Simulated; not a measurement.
## Relaxing an invented Al₂N₃ structure

Theory: DFT PBE, scalar-relativistic, plane waves, PAW. Cutoff 420 eV, Gaussian smearing, Γ-centred meshes. Cell and atoms relax first on a coarse mesh, the cell is then made exact in the group found at 0.06 to 0.08 Å, and last on a converged mesh; the steps can't lower the symmetry of their start. No spin polarisation.

The guess for Al₂N₃ was made by a generator: species swapped into a database cell of Li3Ga2 (R-3m, No. 166), with N on the Li sites and Al on the Ga sites. The dimensions are guesses.

```
Al N
1.0
     2.06314    1.19115    4.36918
    -2.06314    1.19115    4.36918
     0.00000   -2.38231    4.36918
Al N
2 3
Direct
  0.20005 0.20005 0.20005
  0.79995 0.79995 0.79995
  0.59574 0.59574 0.59574
  0.40426 0.40426 0.40426
  0.00000 0.00000 0.00000
```

The zero of energy is the elements' standard structures at the same level (N₂ as a molecule); no fitted shifts are applied.

Question: Describe the relaxed structure.

Answer: The symmetry stays R-3m (No. 166). The volume per atom shrinks by 32.8 %, from 12.9 to 8.7 Å³. The shortest distance goes from 2.51 Å (N–N) to 1.35 Å (N–N). The ratio c/a of the conventional cell changes by a factor of 1.92. Conventional cell: a = 2.910 Å, c = 17.719 Å. Al has 6 N at 2.00–2.06 Å; around N on a site of symmetry 3m lie 1 N at 1.35 Å and 3 Al at 2.00 Å; N on a site of symmetry -3m is surrounded by 6 Al at 2.06 Å.

```
Al N
1.0
     1.45502    0.84006    5.90630
    -1.45502    0.84006    5.90630
     0.00000   -1.68011    5.90630
Al N
2 3
Direct
  0.26630 0.26630 0.26630
  0.73370 0.73370 0.73370
  0.53807 0.53807 0.53807
  0.46193 0.46193 0.46193
  0.00000 0.00000 0.00000
```

Question: How does it come out in energy, and is it a metal?

Answer: The energy over the elements is −0.65 eV/atom and the gap on the 12×12×12 mesh of the 5-atom cell is 0 eV (a metal).

The last run used Gaussian smearing of 0.10 eV. An odd number of electrons in the primitive cell allows no gap without spin; a larger cell or a magnetic state could open one. A structure relaxed within its symmetry needn't be a true minimum. Another cell of the same search, in P-3m1, lies 263 meV/atom lower, so this cell isn't the stable form at this level.

Time and hardware: 6 of the runs behind this (inputs of 5 to 10 atoms; 1 unconverged or failed) lasted 14 to 59 s of wall time each (median 37 s), on one thread of Intel Xeon at 2.5 GHz (Skylake/Cascade Lake). For example: PBE single point (2 runs, 5 atoms), 14 to 15 s each; PBE cell relaxation (3 runs, 5 to 10 atoms), 28 to 59 s each. Launch command: `dft run input.yaml --threads 1 --pin off --max-ram 2560MiB --backend cpu --events-out ev --progress --plain --runs-dir out`. The times give a sense of scale, and aren't a controlled comparison. The hosts were shared, and the program was a development build.
